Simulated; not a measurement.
Hf2Te: balancing the decomposition

The calculation used an electronic-structure code, DFT PBE, scalar-relativistic, plane waves, PAW. All cells share a 420 eV cutoff and Γ-centred k meshes spaced at most about 0.3 Å⁻¹ (about 0.25 or finer for metals, 2π included). No spin polarisation.

The zero of energy is the elements' standard structures at the same level; no fitted shifts are applied.

These are static total energies at zero pressure. No dispersion correction is applied, so the spacing and binding between layers, chains or molecules are poorly described (Hf3Te2 I4/mmm). Spin–orbit coupling, which can matter for Hf and Te, is left out. The reference form of Te is held partly by dispersion forces, which this level lacks.

A trial structure of Hf2Te (reached from: random cell; relaxed: space group P3m1 (No. 156), a = 3.412 Å, c = 7.449 Å) has a formation energy of -0.048 eV/atom. At its composition the lowest mixture among the elements and 7 reference phases computed alike (others may be missing) consists of these:

```tsv
phase	source	ΔE_f (eV/atom)
Hf (solid)	element	-0.001
Hf3Te2 (I4/mmm)	Materials Project	-0.601
```

The lowest database cell of Hf (-0.001) lies slightly below the reference, hence the non-zero entry.

Task: Write the balanced decomposition and find its energy per atom, per formula unit and per mole of formula units.

Result: Balancing Hf and Te gives 2 Hf2Te → Hf + Hf3Te2. The left side holds 6 atoms, and the products take 1/6 (Hf) and 5/6 (Hf3Te2) of them. The mixture therefore lies at 1/6 × (-0.001) + 5/6 × (-0.601) = -0.501 eV/atom. The reaction energy is -0.501 − (-0.048) = -0.453 eV/atom. Times 3 atoms that is -1.359 eV per Hf2Te, and times 96.485 it is -131 kJ per mole of Hf2Te. Decomposition is downhill, so the trial structure is unstable against this mixture.
